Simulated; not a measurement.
A starting guess for Y$_{3}$Si$_{5}$:

```xyz
8
Lattice="6.8635 0.0000 0.0000 -3.4317 5.9439 0.0000 0.0000 0.0000 4.2106" Properties=species:S:1:pos:R:3 pbc="T T T"
Y     -2.2789     3.9472     0.0000
Y      4.5578     0.0000     0.0000
Y      1.1528     1.9967     0.0000
Si     3.4317     1.9813     2.1053
Si     0.0000     3.9626     2.1053
Si    -1.0904     1.8886     2.1053
Si     2.1807     0.0000     2.1053
Si     2.3414     4.0554     2.1053
```

Question: What pressure and largest force component does PBEsol (plane waves, PAW) find here?

Answer: -6.2 GPa and 0.65 eV/Å.

Question: Cell and atoms are relaxed under the start's symmetry. What changes?

Answer: The volume shrinks by 11.6 % and the energy changes by -93 meV/atom; space group P-62m. Structure at the end of this first relaxation, on a coarse k-mesh:
```xyz
8
Lattice="6.4966 0.0000 0.0000 -3.2483 5.6262 0.0000 0.0000 0.0000 4.1565" Properties=species:S:1:pos:R:3 pbc="T T T"
Y     -2.1000     3.6374     0.0000
Y      4.2001     0.0000     0.0000
Y      1.1483     1.9889     0.0000
Si     3.2483     1.8754     2.0783
Si     0.0000     3.7508     2.0783
Si    -0.8525     1.4767     2.0783
Si     1.7051     0.0000     2.0783
Si     2.3958     4.1496     2.0783
```

The start of the workflow was typed in or built on a structure type; neither database checked (COD, Materials Project) lists it. Whether it is the stable phase at ambient conditions was not checked. The PBEsol relaxation kept the symmetry of its start; its stability against distortions is not shown here. The run is not spin-polarised.

Potentials: the earlier of the program's two PAW sets. The files were generated under PBE; for other functionals the program regenerates the frozen cores, and for LDA and PBEsol the local potential too.
